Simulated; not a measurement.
LaMoN₃:
```
LaMoN3
1.0
    2.82518     1.63112     4.59168
   -2.82518     1.63112     4.59168
    0.00000    -3.26224     4.59168
La Mo N
2 2 6
Direct
  0.74212   0.74212   0.74212
  0.24212   0.24212   0.24212
  0.48964   0.48964   0.48964
  0.98964   0.98964   0.98964
  0.81552   0.70795   0.26309
  0.26309   0.81552   0.70795
  0.70795   0.26309   0.81552
  0.76309   0.20795   0.31552
  0.20795   0.31552   0.76309
  0.31552   0.76309   0.20795
```

Relaxed with PBEsol. Special points in fractions of this cell's reciprocal vectors: Γ (0.000, 0.000, 0.000); T (0.500, 0.500, 0.500); H2 (0.749, 0.251, 0.500); H0 (0.500, -0.251, 0.251); L (0.500, 0.000, 0.000); S0 (0.375, -0.375, 0.000); S2 (0.625, 0.000, 0.375); F (0.500, 0.000, 0.500).

Task: List the band energies nearest the valence-band maximum at these points for plane-wave PAW PBEsol.

Result: In eV from the valence-band maximum; about four levels below and three above (degenerate sets whole), none deeper than 8.9 eV; points with the same levels are listed once.

```json
[
 {"k": "Γ", "below": "-1.36 -1.36 -0.48 -0.48 -0.22", "above": "1.21 1.21 2.15"},
 {"k": "T", "below": "-1.33 -1.33 -1.33 -1.33 -0.87 -0.87", "above": "2.14 2.14 2.14 2.14"},
 {"k": "H2", "below": "-1.08 -1.08 -0.61 -0.61", "above": "1.72 1.72 2.35 2.35"},
 {"k": "L", "below": "-0.98 -0.98 -0.52 -0.52", "above": "1.24 1.24 2.18 2.18"},
 {"k": "S0", "below": "-1.35 -1.14 -0.58 -0.17", "above": "1.10 1.89 2.14"},
 {"k": "F", "below": "-1.32 -1.25 -0.68 0.00", "above": "1.64 2.17 2.37"}
]
```

Space group R3c. The workflow started from a Materials Project entry (that database holds measured and hypothetical structures alike); the Crystallography Open Database copy checked does not list it. Its standing as an ambient phase is unchecked. The cell was relaxed with PBEsol under the symmetry of its start; phonons on a q-mesh show no instability. The run is not spin-polarised. Scalar-relativistic: spin–orbit coupling is off unless named, which matters more the heavier the elements.

Potentials: the later of the program's two PAW sets.
